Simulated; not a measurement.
CaZn2As2:
Space group P-3m1 (No. 164); a = 4.120 Å, b = 4.120 Å, c = 6.906 Å, α = 90.00°, β = 90.00°, γ = 120.00°

| atom | site | symmetry | x | y | z |
|---|---|---|---|---|---|
| Ca | 1a | -3m. | 0.0000 | 0.0000 | 0.0000 |
| Zn | 2d | 3m. | 0.6667 | 0.3333 | 0.3692 |
| As | 2d | 3m. | 0.3333 | 0.6667 | 0.2573 |

Relaxed at zero pressure with DFT-PBEsol with PAW potentials.

Problem. The volume is lowered by 9 % and shape and atoms relax at that volume. What pressure results, and how do the axes share the change?

Solution. 7.4 GPa; a -2.7 %, b -2.7 %, c -3.8 %; the energy rises by 39 meV/atom.

Problem. The gap sampled on the k-mesh is 0.45 eV before. And after?

Solution. 0.51 eV.

Problem. Give the new structure.

Solution. 
Space group P-3m1 (No. 164); a = 4.007 Å, b = 4.007 Å, c = 6.641 Å, α = 90.00°, β = 90.00°, γ = 120.00°

```json
[
 {"atom": "Ca", "site": "1a", "symmetry": "-3m.", "x": "0.0000", "y": "0.0000", "z": "0.0000"},
 {"atom": "Zn", "site": "2d", "symmetry": "3m.", "x": "0.6667", "y": "0.3333", "z": "0.3691"},
 {"atom": "As", "site": "2d", "symmetry": "3m.", "x": "0.3333", "y": "0.6667", "z": "0.2516"}
]
```

The phase is kept; no other phase was compared at this pressure.

The first step of the workflow began from a Materials Project structure, measured or hypothetical; the Crystallography Open Database files this formula in space group No. 164, but the cells were not matched. Whether it is the stable phase at ambient conditions was not checked. The PBEsol relaxation kept the symmetry of its start; its stability against distortions is not shown here. Spin–orbit coupling is left out wherever it is not named.

Potentials: the later of the program's two PAW sets.
